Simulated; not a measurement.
**Course of a relaxation: CdSiO3**

The cell of CdSiO3 is invented: random cell by space group and Wyckoff sites (P6/mmm, No. 191). The dimensions are guesses.

```
Cd Si O
1.0
     3.25221    0.00000    0.00000
    -1.62610    2.81649    0.00000
     0.00000    0.00000    7.45809
Cd Si O
1 1 3
Direct
  0.00000 0.00000 0.00000
  0.00000 0.00000 0.50000
  0.50000 0.00000 0.50000
  0.00000 0.50000 0.50000
  0.50000 0.50000 0.50000
```

Computed with an electronic-structure code, DFT PBE, scalar-relativistic, plane waves, PAW. Cutoff 420 eV, Gaussian smearing, Γ-centred meshes. Cell and atoms relax first on a coarse mesh and then on a finer one. In between, the cell is made exact in the group found at 0.06 Å. In metals the finer mesh still leaves noise of several meV/atom or more. The steps can't lower the symmetry of their start. No spin polarisation in the relaxation; trial moments died out in a coarse test.

Steps on the 6×6×4 mesh (5 atoms, 14 steps). The free energy counts from the last step; some steps are skipped; the plane-wave basis is renewed at times, which shifts energy and pressure.

| step | ΔF (meV/atom) | V (Å³/atom) | P (GPa) |
| --- | --- | --- | --- |
| 1 | 2167.2 | 13.66 | 91.41 |
| 2 | 1237.5 | 14.95 | 55.23 |
| 4 | 350.0 | 17.56 | 12.59 |
| 5 | 238.4 | 17.85 | 1.32 |
| 7 | 184.5 | 16.39 | -1.16 |
| 8 | 164.3 | 15.50 | -0.62 |
| 10 | 156.9 | 14.85 | 0.05 |
| 11 | 38.9 | 14.85 | 8.17 |
| 13 | 3.6 | 15.74 | 0.01 |
| 14 | 0.0 | 15.74 | 0.07 |

The relaxed structure, after a last relaxation on the converged mesh:

```yaml
crystal:
  lattice:
    - [4.07089, 0.00000, 0.00000]
    - [-2.03545, 3.52550, 0.00000]
    - [0.00000, 0.00000, 5.47837]
  atoms:
    - { symbol: Cd, position: [0.00000, 0.00000, 0.00000] }
    - { symbol: Si, position: [0.00000, 0.00000, 0.50000] }
    - { symbol: O, position: [0.50000, 0.00000, 0.50000] }
    - { symbol: O, position: [0.00000, 0.50000, 0.50000] }
    - { symbol: O, position: [0.50000, 0.50000, 0.50000] }
```

The symmetry stays P6/mmm (No. 191). The volume per atom grows by 15.1 %, from 13.7 to 15.7 Å³. The shortest distance goes from 1.63 Å (Si–O and O–O) to 2.04 Å (Si–O and O–O). The ratio c/a of the conventional cell changes by a factor of 0.59. The energy falls by about 2.2 eV/atom (the start's value is from the coarse mesh). Cd is surrounded by 2 Si at 2.74 Å; Si is surrounded by 6 O at 2.04 Å and 2 Cd at 2.74 Å; around O lie 2 Si at 2.04 Å and 4 O at 2.04 Å.

| Item | Value |
| --- | --- |
| Volume per atom | 15.73 Å³ |
| Density | 3.98 g/cm³ |
| Energy over the elements | +0.29 eV/atom |
| Gap on the 12×12×8 mesh of the 5-atom cell | 0 eV (the bands overlap slightly) |

The zero of energy is the elements' standard structures at the same level (O₂ as a molecule); no fitted shifts are applied.

The last run used Gaussian smearing of 0.10 eV. The zero gap may come from the functional, which often closes small gaps, or the cell may be a true semimetal. Symmetry constrained the relaxation, so the result can be a saddle point. In all, the 3 runs took 43 s on 1 thread of Intel(R) Xeon(R) 6975P-C (Granite Rapids), with other jobs on the host.
